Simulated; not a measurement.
## MoS2 with fluorine replacing S: gradients before and after relaxing the atoms

Start: a supercell of MoS2 (space group P6_3/mmc) built from a structure deposited in the COD, with all atoms left at the host's positions.

Space group P3m1 (No. 156); a = 9.5070, c = 12.3240 Å, γ = 120.00°.

```
site  Wyckoff  site symmetry       x       y       z
 Mo1       1a            3m.  0.0000  0.0000  0.2500
 Mo2       6e              1  0.0000  0.3333  0.2500
 Mo6       1b            3m.  0.3333  0.6667  0.2500
 Mo8       1c            3m.  0.6667  0.3333  0.2500
Mo10       3d            .m.  0.1111  0.8889  0.7500
Mo12       3d            .m.  0.1111  0.5556  0.7500
Mo14       3d            .m.  0.4444  0.2222  0.7500
   F       1a            3m.  0.0000  0.0000  0.6230
 S20       6e              1  0.0000  0.3333  0.6230
 S24       1b            3m.  0.3333  0.6667  0.6230
 S26       1c            3m.  0.6667  0.3333  0.6230
 S28       3d            .m.  0.1111  0.8889  0.1230
 S30       3d            .m.  0.1111  0.5556  0.1230
 S32       3d            .m.  0.4444  0.2222  0.1230
 S37       1a            3m.  0.0000  0.0000  0.8770
 S38       6e              1  0.0000  0.3333  0.8770
 S42       1b            3m.  0.3333  0.6667  0.8770
 S44       1c            3m.  0.6667  0.3333  0.8770
 S46       3d            .m.  0.1111  0.8889  0.3770
 S48       3d            .m.  0.1111  0.5556  0.3770
 S50       3d            .m.  0.4444  0.2222  0.3770
```

One atom of each set is listed.

Computed with an electronic-structure code: DFT, PBE, plane waves and PAW, scalar-relativistic, 420 eV cutoff, Γ-centred 3×3×2 k-points, Fermi–Dirac smearing 0.01 eV, cell charge +1.

The largest force at the start is 2.1 eV/Å. Relaxing the ions at fixed cell moves them by 0.302 Å at most (atom 19, F) and 0.045 Å rms.

```tsv
site	moved (Å)	first shell before	first shell after	V_zz before (10²¹ V/m²)	η before
Mo6	0.005	6 S at 2.41 Å	6 S at 2.40 Å	-7.35	0.00
Mo10	0.004	5 S at 2.41 Å, 1 F at 2.41 Å	1 F at 2.22 Å, 5 S at 2.39–2.40 Å	12.68	0.92
Mo12	0.037	6 S at 2.41 Å	6 S at 2.41 Å	-7.47	0.19
Mo14	0.020	6 S at 2.41 Å	6 S at 2.41–2.42 Å	-8.22	0.02
F	0.302	3 Mo at 2.41 Å	3 Mo at 2.22 Å	1.65	0.00
S20	0.030	3 Mo at 2.41 Å	3 Mo at 2.40–2.41 Å	-4.57	0.28
S24	0.036	3 Mo at 2.41 Å	3 Mo at 2.41 Å	-5.30	0.00
S26	0.007	3 Mo at 2.41 Å	3 Mo at 2.42 Å	-5.48	0.00
S37	0.007	3 Mo at 2.41 Å	3 Mo at 2.40 Å	-4.54	0.00
S38	0.031	3 Mo at 2.41 Å	3 Mo at 2.39–2.41 Å	-5.97	0.42
```

(1) How do the gradients change?

Results:

(1) 

| site | V_zz after | η after | change of V_zz |
| --- | --- | --- | --- |
| Mo6 | -7.51 | 0.00 | -0.16 |
| Mo10 | 11.04 | 0.99 | -1.64 |
| Mo12 | -7.45 | 0.22 | +0.02 |
| Mo14 | -8.12 | 0.03 | +0.10 |
| F | -3.77 | 0.00 | -5.42 |
| S20 | -4.77 | 0.30 | -0.20 |
| S24 | -5.24 | 0.00 | +0.06 |
| S26 | -5.78 | 0.00 | -0.30 |
| S37 | -6.00 | 0.00 | -1.46 |
| S38 | -5.99 | 0.34 | -0.02 |

The largest change of V_zz is on F, from 1.65 to -3.77. In per cent, |V_zz| changes by -13 to +2 on Mo, -1 to +32 on S (all sites that start above 0.5, bar those whose gradient vanishes or changes sign or whose main axis turns by over 40°). V_zz changes sign on F (same axis). The table leaves out 11 of the 21 sites, with |V_zz| up to 7.57; their tensors move by 0.15 at most along any direction. The statements above cover all sites. The host's own positions weren't relaxed first, so part of the change far from the defect can be the host's relaxation.

The defect repeats with the cell of 54 atoms, so it feels its images: sites between two images don't show the values beside a lone defect, and zeros or small values of η there can come from the images' arrangement. Mo and S carry a gradient in the pure host already, so the values there aren't the defect's effect alone. A uniform background compensates the cell's charge. Without spin–orbit coupling (the program notes it for Mo) the gradients can shift by some per cent, and by up to a factor of two, as the program warns.
Before: The neighbours have not yet relaxed around the defect (largest force 2.1 eV/Å), so a real crystal will differ.
After: The relaxation keeps the site symmetry 3m of the start, so the impurity can move only along its axis; a start off the site could end lower.

Time and hardware: of two timed runs behind this (inputs of 54 atoms), the shorter took 1.9 min of wall time and the longer 8.5 min, on 4 threads of Arm Neoverse V1. Launch command: `dft run input.yaml --threads 4 --pin off --max-ram 8192MiB --backend cpu --events-out ev --progress --plain --runs-dir out`. The machines were shared, and the program was a development build.
